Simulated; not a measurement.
ScRu (CsCl type), relaxed with r²SCAN (plane waves, PAW): a = 3.193 Å, b = 3.193 Å, c = 3.193 Å, α = 90.00°, β = 90.00°, γ = 90.00°.

```
Property        Result
--------------  ------
ΔH_f (eV/atom)   -0.58
```

Question: The same phase is relaxed and computed with PBE in the same code. What are the cell and these values now?

Answer: a = b = c = 3.2106 Å, α = β = γ = 90.00°.

* **ΔH_f (eV/atom)**: -0.51

Standing as an ambient phase not checked: ScRu, CsCl type. All cells were relaxed under the symmetry of their starts (and spin orders); stability against distortions was not tested throughout. Rows with no word on spin ran without spin polarisation. Spin–orbit coupling is left out wherever it is not named.

Potentials: the later of the program's two PAW sets.

The program is a plane-wave DFT code.

Formation energies count from the lowest solids of the elements computed at the same level, not from gases.
